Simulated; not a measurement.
Input and command of a calculation (plane waves; scalar-relativistic PAW potentials unless the input names others):

```yaml
crystal:
  lattice:
    - [4.7947667298, 0.0, 0.0]
    - [0.0, 4.7947667298, 0.0]
    - [0.0, 0.0, 4.7947667298]
  atoms:
    - { symbol: Tl, position: [0.0, 0.5, 0.5] }
    - { symbol: Tl, position: [0.5, 0.0, 0.5] }
    - { symbol: Tl, position: [0.5, 0.5, 0.0] }
    - { symbol: Zn, position: [0.0, 0.0, 0.0] }
basis:
  ecutwfc: 420
kpoints:
  mp_grid: { grid: [10, 10, 10] }
hamiltonian:
  xc: pbesol
scf:
  occupations: { method: gaussian, width: 0.1 }
  max_iter: 3
output:
  forces: true
  eigenvalues: true
  stress: true
```

```bash
dft run input.yaml --threads 1 --pin off --max-ram 1331MiB --backend cpu --events-out ev --progress --plain --runs-dir out
```

Abridged log:
```
Basis set: ecut = 420 eV, 2109 PW (Γ), exchange–correlation on 72×72×72 points (8 copies of the dense FFT grid, shifted against one another)
Bands: 31, of which v1, the nominal top of the filled ones, is band 26 counted from 1 (25 counted from 0)
Symmetry: 48 space group operations
k-points: 56 of 1000
SCF iter   1: F=—  HF=-37167.222764 eV  |F-HF|=—  |Δ(HF+E_count)|=         —  Δρ=2.61e-3  dr2=8.76e-3  ethr=1.77e-3  ⟨swp⟩=4.3  Hψ=17185  notcnv=0
SCF iter   2: F=—  HF=-37167.219467 eV  |F-HF|=—  |Δ(HF+E_count)|=   3.30e-3  Δρ=1.08e-3  dr2=1.65e-3  ethr=1.72e-5  ⟨swp⟩=3.1  Hψ=7968  notcnv=0
SCF iter   3: F=—  HF=-37167.218970 eV  |F-HF|=—  |Δ(HF+E_count)|=   4.97e-4  Δρ=7.00e-4  dr2=6.06e-4  ethr=3.24e-6  ⟨swp⟩=3.0  Hψ=6891  notcnv=0
```

Task: What should be changed?

Result: The fault is too few SCF iterations (scf.max_iter: not typed → 3, the first being the value of the sound run). Setting it back cures it. The log, from which this was withheld above, says: «Error: did not converge after 3 iterations: dr2 = 6.06e-4 (threshold 1.00e-7), under the density mixer `msr1`, which `scf.mixing.algorithm: auto` chose by the deck's other keys (type `scf.mixing.algorithm: msr1` to keep it); raise `scf.max_iter`, which need not help a stalled SCF, or adjust the mixing (`scf.mixing`) or, under a smearing, its width (`scf.occupations.width` …» The run stopped without converging. A reference run from the same start on usual settings converged with pressure -2.36 GPa, largest force 0.000 eV/Å, no gap on the mesh.

Run times: of two timed runs behind this (inputs of 4 atoms; 1 unconverged or failed), the shorter lasted 7 s of wall time and the longer 14 s, on one thread (processor not recorded). The program was a development build.
